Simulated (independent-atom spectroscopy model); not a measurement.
## X-ray reflectivity of W / SrTiO₃

Calculated: specular X-ray reflectivity by Parratt recursion with Névot-Croce roughness and Henke factors; no beam divergence or background; θ is the grazing angle of incidence, not 2θ. Photon energy 17479.3 eV; layers from the top.

```
 layer  density (g/cm³)  thickness (nm)  roughness of its top (nm)
     W            17.63               2                       0.67
SrTiO₃             5.12       substrate                       0.67
```

(θ (°), log₁₀ R): (0.100, -0.05), (0.150, -0.29), (0.200, -0.73), (0.250, -1.02), (0.300, -1.27), (0.350, -1.52), (0.400, -1.76), (0.450, -2.00), (0.500, -2.25), (0.550, -2.52), (0.600, -2.80), (0.650, -3.09), (0.700, -3.41), (0.750, -3.75), (0.800, -4.13), (0.850, -4.54), (0.900, -5.00), (0.950, -5.54), (1.000, -6.15), (1.050, -6.66), (1.100, -6.72), (1.150, -6.67), (1.200, -6.70), (1.250, -6.80), (1.300, -6.97), (1.350, -7.17), (1.400, -7.41), (1.450, -7.69), (1.500, -7.99), (1.550, -8.32), (1.600, -8.68)

The reflectivity stays below one half from 0.2° on. Away from its ends the grid shows 1 minimum deeper than 0.02 in log₁₀ R, and log₁₀ R is -8.7 at 1.6°.
